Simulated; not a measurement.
In₂O₃:
```
CELL_PARAMETERS angstrom
      2.75386     1.58994     4.85412
     -2.75386     1.58994     4.85412
      0.00000    -3.17989     4.85412
ATOMIC_POSITIONS crystal
  In 0.14295 0.14295 0.14295
  In 0.85705 0.85705 0.85705
  In 0.35705 0.35705 0.35705
  In 0.64295 0.64295 0.64295
  O  0.54660 0.25000 0.95340
  O  0.45340 0.75000 0.04660
  O  0.95340 0.54660 0.25000
  O  0.04660 0.45340 0.75000
  O  0.25000 0.95340 0.54660
  O  0.75000 0.04660 0.45340
```

Relaxed with r²SCAN. Special points in fractions of this cell's reciprocal vectors: Γ (0.000, 0.000, 0.000); T (0.500, 0.500, 0.500); H2 (0.762, 0.238, 0.500); H0 (0.500, -0.238, 0.238); L (0.500, 0.000, 0.000); S0 (0.369, -0.369, 0.000); S2 (0.631, 0.000, 0.369); F (0.500, 0.000, 0.500).

Question: List the band energies nearest the valence-band maximum at these points for r²SCAN (plane waves, PAW).

Answer: In eV from the valence-band maximum; about four levels below and three above (degenerate sets whole), none deeper than 8.9 eV; points with the same levels are listed once.

```json
[
 {"k": "Γ", "below": "-0.26 -0.26 -0.04 -0.04", "above": "1.80 6.18 6.96"},
 {"k": "T", "below": "-0.19 -0.19 -0.19 -0.19", "above": "4.94 4.94 7.88 7.88"},
 {"k": "H2", "below": "-0.35 -0.35 -0.15 -0.15", "above": "6.20 6.20 6.50 6.50"},
 {"k": "L", "below": "-0.72 -0.72 -0.07 -0.07", "above": "5.52 5.52 6.55 6.55"},
 {"k": "S0", "below": "-0.46 -0.26 -0.20 -0.07", "above": "5.90 6.12 6.33"},
 {"k": "F", "below": "-0.56 -0.33 -0.08 -0.04", "above": "5.77 6.09 7.11"}
]
```

Space group R-3c (corundum). The first step of the workflow began from a Materials Project structure, measured or hypothetical; the Crystallography Open Database files this formula in space group No. 167, but the cells were not matched. It is not the phase usual at ambient conditions (space group No. 206). Symmetry was held in the r²SCAN relaxation; its stability against distortions is not shown here. Spin–orbit coupling is left out wherever it is not named.

Potentials: the later of the program's two PAW sets.
